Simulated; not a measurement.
Input:

Input:
```yaml
crystal:
  lattice:
    - [6.2957637015, 0.0, 0.0]
    - [0.0, 6.2957637015, 0.0]
    - [0.0, 0.0, 6.2957637015]
  atoms:
    - { symbol: Ge, position: [0.1212752492, 0.8787247508, 0.3787247508] }
    - { symbol: Ge, position: [0.3787247508, 0.1212752492, 0.8787247508] }
    - { symbol: Ge, position: [0.6212752492, 0.6212752492, 0.6212752492] }
    - { symbol: Ge, position: [0.8787247508, 0.3787247508, 0.1212752492] }
    - { symbol: Te, position: [0.8770574564, 0.1229425436, 0.6229425436] }
    - { symbol: Te, position: [0.6229425436, 0.8770574564, 0.1229425436] }
    - { symbol: Te, position: [0.3770574564, 0.3770574564, 0.3770574564] }
    - { symbol: Te, position: [0.1229425436, 0.6229425436, 0.8770574564] }
    - { symbol: Pt, position: [0.5145734856, 0.4854265144, 0.9854265144] }
    - { symbol: Pt, position: [0.9854265144, 0.5145734856, 0.4854265144] }
    - { symbol: Pt, position: [0.0145734856, 0.0145734856, 0.0145734856] }
    - { symbol: Pt, position: [0.4854265144, 0.9854265144, 0.5145734856] }
kpoints:
  mp_grid: { grid: [5, 5, 5] }
hamiltonian:
  xc: r2scan
  pseudopotentials: { paw: { folder: ./paw }, kind: paw }
scf:
  occupations: { method: gaussian, width: 0.01 }
relax:
  f_tol: 0.01
  max_steps: 60
  cell: { stress_tol: 0.008 }
output: { eigenvalues: true }
```

Output (shortened):

```
Pseudopotential: Ge, paw, valence charge 14
Pseudopotential: Te, paw, valence charge 16
Pseudopotential: Pt, paw, valence charge 18
Functional definition: r2SCAN
Crystal: 12 atoms, lattice volume = 249.543 Å³
Basis set: ecut = 500 eV, 6355 PW (Γ), exchange–correlation on 192×192×192 points (64 copies of the dense FFT grid, shifted against one another)
Bands: 116, of which v1, the nominal top of the filled ones, is band 96 counted from 1 (95 counted from 0)
Symmetry: 12 space group operations
Space group: P213 (ITA 198), of the structure as read, at distance tolerance 6.3e-5 Å
k-points: 11 of 125 (time reversal used)
SCF 1 converged in 9 iterations: F = -95349.990161 eV  dr2 = 7.83e-8
relax step   1: F+E_penalty+E_count = -95349.99016125 eV  Δ(F+E_penalty+E_count) = +0.000e0 eV  max|allowed force component| = 1.953e-2 eV/Å  Δτ_max = 0.0000 Å  P = -0.014 GPa  Ω = 249.543 Å³  (9 SCF iters, dr2 threshold 1.00e-7 eV, accepted)
Crystal: 12 atoms, lattice volume = 249.302 Å³
SCF 2 converged in 6 iterations: F = -95349.989699 eV  dr2 = 1.00e-8
relax step   2: F+E_penalty+E_count = -95349.98969946 eV  Δ(F+E_penalty+E_count) = +4.618e-4 eV  max|allowed force component| = 3.270e-2 eV/Å  Δτ_max = 0.0095 Å  P = +0.086 GPa  Ω = 249.302 Å³  energy of the carried Pulay correction = +5.034e-5 eV  (6 SCF …
Crystal: 12 atoms, lattice volume = 249.494 Å³
SCF 3 converged in 10 iterations: F = -95349.990446 eV  dr2 = 4.47e-13
relax step   3: F+E_penalty+E_count = -95349.99044628 eV  Δ(F+E_penalty+E_count) = -2.850e-4 eV  max|allowed force component| = 2.447e-3 eV/Å  Δτ_max = 0.0023 Å  P = +0.001 GPa  Ω = 249.494 Å³  energy of the carried Pulay correction = +1.024e-5 eV  (10 SCF iters, accepted)
Crystal: 12 atoms, lattice volume = 249.494 Å³
SCF 4 converged in 6 iterations: F = -95349.990407 eV  dr2 = 6.33e-13
relax step   4: F+E_penalty+E_count = -95349.99040687 eV  Δ(F+E_penalty+E_count) = +3.941e-5 eV  max|allowed force component| = 2.447e-3 eV/Å  Δτ_max = 0.0000 Å  P = +0.001 GPa  Ω = 249.494 Å³  stress off target by 8.32e-4 GPa  SCF on the basis re-selected at …
SCF converged after 6 iterations
Stability not checked: this state was not tested for a lower state beside it, because too few of the mixer's solves of this state at the end of the SCF gave a …
Free energy (F): -95349.990407 eV
Harris-Foulkes:  -95349.990407 eV  (|F-HF|=0.00e0)
Internal energy: -95349.990407 eV  (E = F + TS)
E sigma→0 (E₀):  -95349.990407 eV
Fermi energy:    13.959811 eV
--- Per-component energies (eV) ---
  E_band       = -2395.476723
  E_kinetic    = 3447.249417
  E_local      = -21255.138097  (includes V_loc(G=0)·N_el)
  E_nonlocal   = 1951.016319
  E_hartree    = 9711.811595
  E_xc         = -1602.198121
  E_vxc        = -1915.587756  (∫ρ·V_xc dr)
  E_paw        = -64926.004982  (= ΣΔE_a)
  E_vpaw       = -4167.177180  (= ΣTr[D̂ρ^β])
  E_aug_tail   = 0.002977  (compensation charges beyond the density's cutoff)
  E_vtau       = 120.534356  (kinetic-family band-sum trace: ∫τ·v_τ [+ j·A + Jᵃ·Aᵃ] dr)
  E_ewald      = -22672.599499
  E_core_change = -4.130016  (= ΣΔE_core)
  E_smearing   =  0.000000  (= −TS)
  E_closure    = 0.000000  (closes the sum)
  Σ components = -95349.990407   (vs F -95349.990407, Δ=0.00e0)
--- Forces (eV/Å), atoms counted from 1 ---
  atom   1  Ge    -0.00244698     0.00244698     0.00244698
  atom   2  Ge     0.00244698    -0.00244698     0.00244698
  atom   3  Ge    -0.00244698    -0.00244698    -0.00244698
  atom   4  Ge     0.00244698     0.00244698    -0.00244698
  atom   5  Te     0.00014292    -0.00014292    -0.00014292
  atom   6  Te    -0.00014292     0.00014292    -0.00014292
  atom   7  Te     0.00014292     0.00014292     0.00014292
  atom   8  Te    -0.00014292    -0.00014292     0.00014292
  atom   9  Pt     0.00019694    -0.00019694    -0.00019694
  atom  10  Pt    -0.00019694     0.00019694    -0.00019694
  atom  11  Pt     0.00019694     0.00019694     0.00019694
  atom  12  Pt    -0.00019694    -0.00019694     0.00019694
  max |Σ_I F_I| component: 4.99e-17 eV/Å
--- Stress (GPa, compression-positive) ---
        0.000832       0.000000       0.000000
        0.000000       0.000832       0.000000
        0.000000       0.000000       0.000832
  P = ⅓ Tr σ = 0.0008 GPa (0.008 kbar)
--- Band table (eV; the first three rows and the last of 11) ---
  k-point 0: bands = ["-87.2116", "-87.2116", "-87.2116", "-87.2116", "-40.7871", "-40.7871", "-40.7871", "-40.7865", "-40.7865", "-40.7863", "-40.7863", "-40.7863", "-40.6471", "-40.6469", "-40.6469", "-40.6469", "-24.3324", "-24.3324", "-24.3324", …
  k-point 1: bands = ["-87.2116", "-87.2116", "-87.2116", "-87.2116", "-40.7871", "-40.7871", "-40.7869", "-40.7865", "-40.7864", "-40.7863", "-40.7863", "-40.7863", "-40.6470", "-40.6470", "-40.6469", "-40.6469", "-24.3326", "-24.3325", "-24.3324", …
  k-point 2: bands = ["-87.2116", "-87.2116", "-87.2116", "-87.2116", "-40.7871", "-40.7870", "-40.7867", "-40.7866", "-40.7864", "-40.7864", "-40.7864", "-40.7863", "-40.6470", "-40.6470", "-40.6469", "-40.6469", "-24.3327", "-24.3326", "-24.3322", …
  k-point 10: bands = ["-87.2116", "-87.2116", "-87.2116", "-87.2116", "-40.7870", "-40.7870", "-40.7869", "-40.7869", "-40.7863", "-40.7863", "-40.7863", "-40.7862", "-40.6470", "-40.6470", "-40.6470", "-40.6470", "-24.3327", "-24.3327", "-24.3317", …
--- Relaxed structure (3 steps of the walk, 2 accepted, 1 SCFs on fresh bases) ---
  F+E_penalty+E_count = -95349.99040687 eV   max|allowed force component| = 2.447e-3 eV/Å   (the final SCF, on the basis selected at the relaxed cell)
  cell:  # Å, volume = 249.4939 Å³
    - [6.29535140445788, 0.0, 0.0]
    - [0.0, 6.29535140445788, 0.0]
    - [0.0, 0.0, 6.29535140445788]
  atoms:
    - { symbol: Ge, position: [0.12147133340445374, 0.8785286665955464, 0.37852866659554624] }
    - { symbol: Ge, position: [0.37852866659554624, 0.12147133340445374, 0.8785286665955464] }
    - { symbol: Ge, position: [0.6214713334044537, 0.6214713334044537, 0.6214713334044537] }
    - { symbol: Ge, position: [0.8785286665955464, 0.37852866659554624, 0.12147133340445374] }
    - { symbol: Te, position: [0.8768448920488259, 0.12315510795117414, 0.6231551079511742] }
    - { symbol: Te, position: [0.6231551079511742, 0.8768448920488259, 0.12315510795117414] }
    - { symbol: Te, position: [0.3768448920488258, 0.3768448920488258, 0.3768448920488258] }
    - { symbol: Te, position: [0.12315510795117414, 0.6231551079511742, 0.8768448920488259] }
    - { symbol: Pt, position: [0.5144475091700045, 0.4855524908299956, 0.9855524908299956] }
    - { symbol: Pt, position: [0.9855524908299956, 0.5144475091700045, 0.4855524908299956] }
    - { symbol: Pt, position: [0.014447509170004424, 0.014447509170004424, 0.014447509170004424] }
    - { symbol: Pt, position: [0.4855524908299956, 0.9855524908299956, 0.5144475091700045] }
```

Cost: roughly 4 core-minutes on shared cores.

Space group P2_13. The workflow started from a Materials Project entry (that database holds measured and hypothetical structures alike); the Crystallography Open Database copy checked does not list it. Whether it is the stable phase at ambient conditions was not checked. Symmetry was held in the r²SCAN relaxation; its stability against distortions is not shown here. No spin polarisation was allowed. Scalar-relativistic: spin–orbit coupling is off unless named, which matters more the heavier the elements.

Potentials: the earlier of the program's two PAW sets. The files were generated under PBE; for other functionals the program regenerates the frozen cores, and for LDA and PBEsol the local potential too.

The program is a plane-wave DFT code.
